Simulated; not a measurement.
GaN:
```
CELL_PARAMETERS angstrom
      3.18328     0.00000     0.00000
     -1.59164     2.75680     0.00000
      0.00000     0.00000     5.18379
ATOMIC_POSITIONS crystal
  Ga 0.66667 0.33333 0.49910
  Ga 0.33333 0.66667 0.99910
  N  0.66667 0.33333 0.87590
  N  0.33333 0.66667 0.37590
```

This is the r²SCAN-relaxed structure.

All from the unnamed program at the r²SCAN level (PAW), unless another level is named. Predict the static dielectric constant ε0 (ions relaxed, cell fixed).

9.56 (xx = yy), 10.6 (zz).

Predict the Bader charges.

Ga +1.66, N -1.66 e.

And the electronic dielectric constant ε∞ (DFPT)?

5.36 (xx = yy), 5.54 (zz).

Predict the Born charges (a third of the trace).

Ga +2.68, N -2.68 e.

Space group P6_3mc (wurtzite). The r²SCAN relaxation kept the symmetry of its start; phonons on a q-mesh show no instability. Scalar-relativistic: spin–orbit coupling is off unless named, which matters more the heavier the elements.

Potentials: the earlier of the program's two PAW sets. The files were generated under PBE; for other functionals the program regenerates the frozen cores, and for LDA and PBEsol the local potential too.
